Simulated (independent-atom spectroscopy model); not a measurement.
Calculated for a thin film: kinematic factor at the mean atomic weight, Rutherford cross section in the laboratory frame with L'Ecuyer screening, area = atoms × cross section. Energy loss, isotope splitting and nuclear resonances are left out, resolution is ideal, and atoms about as light as the ion give no peak. Conditions: 2 MeV ⁴He ions, scattering angle 170°.

Question: Which composition gives this spectrum?

```
energy (keV)  relative intensity
        1714                39.0
        1755               100.0
```

In this model the signal per atom, relative to the largest, is 0.779 for the peak at 1714, 1.00 for the peak at 1755.

A. SbRh₂
B. SbRh₃
C. SbRh
D. Sb₂Rh

Answer: D. Assignments: 1714 Rh, 1755 Sb. Intensity over signal per atom gives Rh 39.0/0.779 ≈ 50, Sb 100.0/1.00 ≈ 100, in the ratio 1 : 2.
